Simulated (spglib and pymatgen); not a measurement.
Space group P4/mmm (No. 123); a = 2.9406 Å, b = 2.9406 Å, c = 3.4110 Å, α = 90.00°, β = 90.00°, γ = 90.00°

```json
[
 {"atom": "Ti", "site": "1d", "symmetry": "4/mmm", "x": "0.5000", "y": "0.5000", "z": "0.5000"},
 {"atom": "Rh", "site": "1a", "symmetry": "4/mmm", "x": "0.0000", "y": "0.0000", "z": "0.0000"}
]
```

Q: What layers does a cut along (001) meet, and what is the surface unit cell?

A: Surface mesh 2.941 Å × 2.941 Å, angle 90.0°, area 8.65 Å². The stacking repeats (up to a lateral shift) every 3.411 Å. Layers (atoms within 0.1 Å grouped), per mesh:

| layer | height (Å) | atoms | gap to next (Å) |
|---|---|---|---|
| 1 | 0.00 | Ti | 1.71 |
| 2 | 1.71 | Rh | 1.71 |

Coordinates from mp-2583 of the Materials Project (computed, not measured). Worked out with spglib and pymatgen to 0.01 Å.
